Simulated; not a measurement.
KCrF$_{3}$ (cubic perovskite, space group No. 221) at seven volumes, DFT-r²SCAN with PAW potentials, scaled uniformly. One row is withheld.

```tsv
V (Å³/atom)	P (GPa)
12.858	9.18
13.282	5.58
13.706	2.55
14.130	0.00
14.554	-2.16
14.978	-3.98
15.402	?
```

### Question
Fit the shown pressures and predict the withheld one.

### Answer
Third-order Birch–Murnaghan: P = (3/2)B₀(x^(7/2) − x^(5/2))[1 + (3/4)(B′ − 4)(x − 1)] with x = (V₀/V)^(2/3). Least squares on the six rows gives V₀ = 14.129 Å³/atom, B₀ = 78.13 GPa, B′ = 4.65. At V = 15.402, x = 0.9441 and P = -5.52 GPa. The run itself gave -5.51 GPa.

Space group Pm-3m (cubic perovskite). The workflow started from a Materials Project entry (that database holds measured and hypothetical structures alike); the Crystallography Open Database copy checked does not list it. COD files the formula under space group No. 12, 140. Whether it is the stable phase at ambient conditions was not checked. The r²SCAN relaxation kept the symmetry of its start; whether a distortion lowers the energy is not shown. Spin order of the final state: ferromagnetic, chosen from 2 collinear starts compared on coarse meshes (ties went to the first, and starts can fall back to one state), not a proven ground state. Other orbital occupations within this spin state were not tried. No Hubbard U is applied.

Potentials: the later of the program's two PAW sets.
